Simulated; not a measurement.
Relaxed hypothetical Ga (diamond):

```
Ga
1.0
    0.00000     5.88432     5.88432
    2.94216     0.00000     2.94216
    2.94216     2.94216     0.00000
Ga
4
Direct
  0.37500   0.75000   0.75000
  0.87500   0.75000   0.75000
  0.25000   0.50000   0.50000
  0.75000   0.50000   0.50000
```

A phonon eigenvector at L = (0.5, 0.0, 0.0) is frozen into this cell: atom i moves by Q times the vector below, so Q is the largest atomic displacement, in Å. The cell is held. It is one choice among 2 degenerate patterns. (q is in reciprocal vectors of the primitive cell; the cell shown is doubled to hold the pattern.)

```tsv
atom	x	y	z
Ga1	-0.285	0.520	-0.805
Ga2	0.285	-0.520	0.805
Ga3	-0.285	0.520	-0.805
Ga4	0.285	-0.520	0.805
```

Method: PBE (plane waves to 420 eV, PAW, scalar-relativistic). k mesh 7×14×14 (Γ-centred), Fermi-Dirac smearing 0.05 eV. Energies are smeared free energies. Compression counts positive. With partly filled bands, energies and forces of such displacements shift with the k mesh and the smearing. Ga was placed on the diamond prototype; in this space group it isn't among the measured cells at hand, so it is a hypothetical phase, unless it forms under other conditions. Ga was relaxed with its symmetry unable to fall. The zero of ΔE is the undisplaced structure.

```json
[
 {"Q (Å)": "-0.660", "P (GPa)": "-1.4", "ΔE (meV/cell)": "8.0", "−dE/dQ from forces (eV/Å)": "(withheld)"},
 {"Q (Å)": "-0.550", "P (GPa)": "-1.2", "ΔE (meV/cell)": "(withheld)", "−dE/dQ from forces (eV/Å)": "0.155"},
 {"Q (Å)": "-0.440", "P (GPa)": "-0.9", "ΔE (meV/cell)": "(withheld)", "−dE/dQ from forces (eV/Å)": "0.055"},
 {"Q (Å)": "-0.330", "P (GPa)": "-0.6", "ΔE (meV/cell)": "(withheld)", "−dE/dQ from forces (eV/Å)": "-0.048"},
 {"Q (Å)": "-0.220", "P (GPa)": "-0.3", "ΔE (meV/cell)": "(withheld)", "−dE/dQ from forces (eV/Å)": "-0.101"},
 {"Q (Å)": "-0.110", "P (GPa)": "-0.1", "ΔE (meV/cell)": "-4.7", "−dE/dQ from forces (eV/Å)": "-0.079"},
 {"Q (Å)": "0.000", "P (GPa)": "0.0", "ΔE (meV/cell)": "0.0", "−dE/dQ from forces (eV/Å)": "0.000"},
 {"Q (Å)": "0.110", "P (GPa)": "-0.1", "ΔE (meV/cell)": "-4.7", "−dE/dQ from forces (eV/Å)": "0.079"},
 {"Q (Å)": "0.220", "P (GPa)": "-0.3", "ΔE (meV/cell)": "(withheld)", "−dE/dQ from forces (eV/Å)": "0.101"},
 {"Q (Å)": "0.330", "P (GPa)": "-0.6", "ΔE (meV/cell)": "(withheld)", "−dE/dQ from forces (eV/Å)": "0.048"},
 {"Q (Å)": "0.440", "P (GPa)": "-0.9", "ΔE (meV/cell)": "(withheld)", "−dE/dQ from forces (eV/Å)": "-0.055"},
 {"Q (Å)": "0.550", "P (GPa)": "-1.2", "ΔE (meV/cell)": "(withheld)", "−dE/dQ from forces (eV/Å)": "-0.155"},
 {"Q (Å)": "0.660", "P (GPa)": "-1.4", "ΔE (meV/cell)": "8.0", "−dE/dQ from forces (eV/Å)": "(withheld)"}
]
```

Problem. Complete the blanks.

Solution. 
- -0.660, −dE/dQ from forces (eV/Å): 0.193
- -0.550, ΔE (meV/cell): -12.1
- -0.440, ΔE (meV/cell): -23.9
- -0.330, ΔE (meV/cell): -24.0
- -0.220, ΔE (meV/cell): -15.2
- 0.220, ΔE (meV/cell): -15.2
- 0.330, ΔE (meV/cell): -24.0
- 0.440, ΔE (meV/cell): -23.9
- 0.550, ΔE (meV/cell): -12.1
- 0.660, −dE/dQ from forces (eV/Å): -0.193

(For displaced atoms, the force is minus the slope of the energy, and its curvature is a force constant, which sets phonon frequencies.)
